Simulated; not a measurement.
Te2W in space group P6_3/mmc (No. 194; Te on 4f, W on 2d), DFT-PBE+D3(BJ) with PAW potentials. The conduction-band minimum lies on the K–Γ line, 42 % of the way from K, with 6 equivalent valleys. Second derivatives d²E/dk² of the lowest band at one valley (eV·Å²), along Cartesian directions:

```csv
direction,d²E/dk²
[100],17.26
[010],21.12
[001],21.07
[110],22.48
[101],19.17
[011],21.10
```

**Question.** Find the principal effective masses, the density-of-states mass and the conductivity mass.

**Answer.** Off-diagonal terms follow from H_xy = H[110] − (H_xx + H_yy)/2, and m*/mₑ = 7.620 eV·Å² over each eigenvalue: 0.33, 0.36, 0.50. One valley's DOS mass (m₁m₂m₃)^(1/3) = 0.39, conductivity mass 3/(Σ 1/mᵢ) = 0.38 mₑ.

**Question.** What effective density of states Nc follows at 300 K for parabolic valleys?

**Answer.** Nc = 2.509e19 × 6 × (0.39)^(3/2) ≈ 3.7e19 cm⁻³.

The first step of the workflow began from a Materials Project structure, measured or hypothetical; the Crystallography Open Database copy checked does not list it. COD files the formula under space group No. 31, so this cell is another polymorph or a model. Its standing as an ambient phase is unchecked. The PBE+D3(BJ) relaxation kept the symmetry of its start; of distortions, only those at the zone centre were tested. No spin polarisation was allowed. Spin–orbit coupling is left out wherever it is not named.

Potentials: the later of the program's two PAW sets.

Edges and masses are those of Kohn–Sham bands, whose gap is no quasiparticle gap.
